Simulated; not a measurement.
LaBi, relaxation

The input file (plane waves):

```yaml
crystal:
  lattice:
    - [0.0, 3.250813, 3.250813]
    - [3.250813, 0.0, 3.250813]
    - [3.250813, 3.250813, 0.0]
  atoms:
    - { symbol: La, position: [0.0, 0.0, 0.0] }
    - { symbol: Bi, position: [0.5, 0.5, 0.5] }
  symmetry: { tolerance: 0.0003 }
kpoints:
  mp_grid: { grid: [9, 9, 9], shift: [0, 0, 0] }
magnetization:
  spin_polarized: false
scf:
  occupations: { method: gaussian, width: 0.0411 }
  lower_state_search: "off"
hamiltonian:
  pseudopotentials: { kind: paw }
  xc: pbesol
basis:
  ecutwfc: 420
  fft_grid_basis: typed
relax:
  max_steps: 60
  cell: { p_target: 0.0 }
output:
  forces: true
  stress: true
  eigenvalues: true
  bader: true
  populations: true
  elf: true
  write_potential: true
  volumetric_format: npy
  dos:
    e_range: [-12, 8]
    de: 0.05
    projected: { site_lists: { Bi: [Bi], La: [La] } }
  write_density: true
checkpoint:
  read: saved_state
```

Launch command:

```bash
dft run input.yaml --threads 2 --pin off --max-ram 2560MiB --backend cpu --events-out ev --progress --plain --runs-dir out
```

Origin of the cell: a known structure type with other elements, at an estimated volume, so it need not be a known compound.

The saved state is a converged single point of the same cell.

Steps («new basis» is an SCF on plane waves selected anew at the same cell):

```tsv
step	ΔF (meV/atom)	max force component (eV/Å)	P (GPa)	volume (Å³)	SCF iterations	step was
1	0.0	0.000	1.40	68.71	4	accepted
2	-2.1	0.000	-0.82	71.63	5	accepted
3	-3.7	0.000	-0.04	70.52	5	accepted
4	-3.8	0.000	-0.04	70.52	5	new basis
```

Step 1, with forces in eV/Å:

```xyz
2
Lattice="0.000 3.251 3.251 3.251 0.000 3.251 3.251 3.251 0.000" Properties=species:S:1:pos:R:3:forces:R:3 pbc="T T T" step=1
La    0.000    0.000    0.000    0.000    0.000    0.000
Bi    3.251    3.251    3.251    0.000    0.000    0.000
```

Step 2, with forces in eV/Å:

```xyz
2
Lattice="0.000 3.296 3.296 3.296 0.000 3.296 3.296 3.296 0.000" Properties=species:S:1:pos:R:3:forces:R:3 pbc="T T T" step=2
La    0.000    0.000    0.000    0.000    0.000    0.000
Bi    3.296    3.296    3.296    0.000    0.000    0.000
```

Step 4, with forces in eV/Å:

```xyz
2
Lattice="0.000 3.279 3.279 3.279 0.000 3.279 3.279 3.279 0.000" Properties=species:S:1:pos:R:3:forces:R:3 pbc="T T T" step=4
La    0.000    0.000    0.000    0.000    0.000    0.000
Bi    3.279    3.279    3.279    0.000    0.000    0.000
```

```yaml
Free_energy_lowered_by: 3.8 meV/atom
Volume_change: 2.64 %
Final_pressure: -0.04 GPa
Relaxation_steps_listed: 4
```

Caveats: no spin-orbit coupling, though heavy elements are present; the relaxation held the start's symmetry, so the end may be a saddle point.

It ran for 20 s of wall time on 2 CPU thread(s) of a shared host, from a saved density.
